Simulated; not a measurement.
MoC in space group P-6m2 (No. 187; Mo on 1a, C on 1d) at seven volumes, plane-wave PAW LDA, shape and atoms relaxed at each. One row is withheld.

```
V (Å³/atom)  P (GPa)
-----------  -------
9.106          44.21
9.406          27.15
9.707          12.52
10.007          0.00
10.307        -10.71
10.607        -19.84
10.907             ?
```

Q: Fit the shown pressures and predict the withheld one.

A: P = (3/2)B₀(x^(7/2) − x^(5/2))[1 + (3/4)(B′ − 4)(x − 1)] with x = (V₀/V)^(2/3). Least squares on the six rows gives V₀ = 10.007 Å³/atom, B₀ = 385 GPa, B′ = 4.15. At V = 10.907, x = 0.9442 and P = -27.74 GPa. The run itself gave -27.62 GPa.

The workflow started from a Materials Project entry (that database holds measured and hypothetical structures alike); the Crystallography Open Database copy checked does not list it. Its standing as an ambient phase is unchecked. The cell was relaxed with LDA under the symmetry of its start; of distortions, only those at the zone centre were tested. No spin polarisation was allowed.

Potentials: the later of the program's two PAW sets.
